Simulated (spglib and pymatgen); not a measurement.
## Ba(MgSb)$_{2}$ in P-3m1

Space group P-3m1 (No. 164); a = 4.799 Å, b = 4.799 Å, c = 8.206 Å, α = 90.00°, β = 90.00°, γ = 120.00°

| atom | site | symmetry | x | y | z |
|---|---|---|---|---|---|
| Ba | 1a | -3m. | 0.0000 | 0.0000 | 0.0000 |
| Mg | 2d | 3m. | 0.6667 | 0.3333 | 0.3767 |
| Sb | 2d | 3m. | 0.3333 | 0.6667 | 0.2695 |

Q: List all atoms of the conventional cell.

A: 5 atoms, in fractional coordinates:

```
atom       x       y       z
----  ------  ------  ------
Ba    0.0000  0.0000  0.0000
Mg    0.3333  0.6667  0.6233
Mg    0.6667  0.3333  0.3767
Sb    0.3333  0.6667  0.2695
Sb    0.6667  0.3333  0.7305
```

Structure: Materials Project mp-9567, relaxed with DFT. (spglib and pymatgen; tolerance 0.01 Å.)
